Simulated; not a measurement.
## Calculated field gradients at the nuclei for BiTe under strain

The cell is a COD entry, relaxed with PBE at fixed cell and then changed (z compressed by 1 %, ions relaxed).

```cif
data_structure
_symmetry_space_group_name_H-M 'P 1'
_symmetry_Int_Tables_number 1
_cell_length_a 4.5522
_cell_length_b 4.5522
_cell_length_c 4.5750
_cell_angle_alpha 59.834
_cell_angle_beta 59.834
_cell_angle_gamma 60.332
_cell_volume 67.03
loop_
_atom_site_label
_atom_site_type_symbol
_atom_site_fract_x
_atom_site_fract_y
_atom_site_fract_z
_atom_site_occupancy
Bi1 Bi 0.00000 0.00000 0.00000 1
Te2 Te 0.50000 0.50000 0.50000 1
```

Atoms are numbered from 1 in the order listed; like atoms form one site, named after its first atom.

Computed with an electronic-structure code: DFT, PBE, plane waves and PAW, scalar-relativistic, 420 eV cutoff, Γ-centred 13×13×13 k-points, Fermi–Dirac smearing 0.05 eV.

V_zz is the principal component of the electric field gradient with the largest magnitude, η = (V_xx − V_yy)/V_zz and C_Q = eQV_zz/h.

²⁰⁹Bi: I = 9/2, Q = -516.0 mb. Quadrupole moments are those of Pyykkö's year-2017 table.

```csv
site,atoms (order as listed),first shell,V_zz (10²¹ V/m²),η,C_Q (MHz)
Bi,1,6 Te at 3.20–3.24 Å,2.80,0.00,-34.9
Te,2,6 Bi at 3.20–3.24 Å,0.42,0.00,–
```

An axis of threefold or higher order runs through Bi and Te, so V_zz lies along it and η is zero.

Te has no stable isotope with a ground-state quadrupole moment in the table, so no C_Q is given.

The run finds no gap above 0.1 eV (a metal, or nearly one), so the gradients can move by 10 % or more with the k-mesh. Spin–orbit coupling is left out, which by the program's warning shifts gradients at and beside heavy atoms such as Bi by some per cent, and by up to a factor of two.

Timing: the run behind this (2 atoms in its input) took 15 s on one thread of Intel Xeon Platinum 8488C (Sapphire Rapids), with a peak memory of 0.61 GiB. Launch command: `dft run input.yaml --threads 1 --pin off --max-ram 3072MiB --backend cpu --events-out ev --progress --plain --runs-dir out`. The host was shared, and the program was a development build.
